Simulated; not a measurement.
## Polymorphs of ZnAg2S2

These are results of DFT PBE, scalar-relativistic, plane waves, PAW, not measurements. All cells share a 420 eV cutoff and Γ-centred k meshes spaced at most about 0.3 Å⁻¹ (about 0.25 or finer for metals, 2π included). No spin polarisation.

The zero of energy is the elements' standard structures at the same level; no fitted shifts are applied.

All energies are static (0 K, no zero-point motion). Larger cells and other orderings weren't all tried, so the list isn't exhaustive. The zero gap of P-3m1, Cmmm, P4/mbm may come from the functional, which often closes small gaps. The reference form of S is held partly by dispersion forces, which this level lacks.

Invented guesses were relaxed alike, and ends that match in structure were merged. ΔE counts from the first row. Coordination counts S atoms around Ag and Zn (those within 1.25 times the shortest such distance or 1.15 times the sum of covalent radii; a plus sign parts nearer from farther groups; the shortest distance is added where it is long for a bond; a slash parts the counts of unlike sites). The ends were matched against large subsets of the Crystallography Open Database and the Materials Project, so a missing match doesn't prove that a structure is unreported.

| # | reached from | type and space group | atoms | Å³/atom | coordination | ΔE (meV/atom) | gap on mesh (eV) | in databases |
| --- | --- | --- | --- | --- | --- | --- | --- | --- |
| 1 | MgAl2C2 type (P-3m1) | P-3m1 (No. 164) | 5 | 18.6 | Zn 6, Ag 3+1 | 0 | 0.00 | no match |
| 2 | Ho2Ni2Pb type (Cmmm) | Cmmm (No. 65) | 5 | 21.8 | Zn 2, Ag 4+2 | 47 | 0.00 | no match |
| 3 | Nd2CdPd2 type (P4/mbm) | P4/mbm (No. 127) | 10 | 18.9 | Zn 4, Ag 2+4 | 132 | 0.00 | no match |
| 4 | SmSi2Os2 type (I4/mmm) | I4/mmm (No. 139) | 5 | 20.6 | Zn 8 from 3.2 Å, Ag 4 | 354 | 0.00 | no match |
| 5 | Sr2ZnSb2 type (P-6m2) | P-6m2 (No. 187) | 5 | 19.3 | Zn 6 from 3.0 Å, Ag 6/6 from 3.0 Å | 405 | 0.00 | no match |

The lowest: Space group P-3m1 (No. 164), trigonal, a = 3.885 Å, c = 7.112 Å. Around Zn lie 6 S at 2.62 Å; around Ag lie 3 S at 2.63 Å, 3 Ag at 2.80 Å and 1 S at 3.04 Å; around S lie 3 Zn at 2.62 Å, 3 Ag at 2.63 Å and 1 Ag at 3.04 Å. Its energy over the elements is −0.13 eV/atom. Whether it is stable depends on the other phases of the system, which aren't compared here. An observed structure of this formula, if there is one, may be missing.

```
Zn Ag S
1.0
     3.88458    0.00000    0.00000
    -1.94229    3.36415    0.00000
     0.00000    0.00000    7.11230
Zn Ag S
1 2 2
Direct
  0.00000 0.00000 0.00000
  0.66667 0.33333 0.38227
  0.33333 0.66667 0.61773
  0.33333 0.66667 0.19038
  0.66667 0.33333 0.80962
```

The second: Space group Cmmm (No. 65), orthorhombic, a = 3.831 Å, b = 14.878 Å, c = 3.819 Å. Zn is surrounded by 2 S at 2.15 Å; Ag has 4 S at 2.73 Å, 2 Ag at 3.11 Å and 2 S at 3.38 Å; S is surrounded by 1 Zn at 2.15 Å and 4 Ag at 2.73 Å. Counting S atoms around Ag and Zn, the first has Zn 6, Ag 3+1 and the second has Zn 2, Ag 4+2. Cells relaxed within their symmetry can be saddle points.

```cif
data_structure
_symmetry_space_group_name_H-M 'Cmmm'
_symmetry_Int_Tables_number 65
_cell_length_a 3.8313
_cell_length_b 14.8782
_cell_length_c 3.8189
_cell_angle_alpha 90.000
_cell_angle_beta 90.000
_cell_angle_gamma 90.000
_cell_volume 217.69
loop_
_atom_site_label
_atom_site_type_symbol
_atom_site_symmetry_multiplicity
_atom_site_Wyckoff_symbol
_atom_site_fract_x
_atom_site_fract_y
_atom_site_fract_z
_atom_site_occupancy
Zn1 Zn 2 a 0.00000 0.00000 0.00000 1
Ag1 Ag 4 j 0.50000 0.16753 0.50000 1
S1 S 4 i 0.00000 0.14482 0.00000 1
```

Some structure types and database cells were kept out of the candidates from the start, so a known form may be missing.
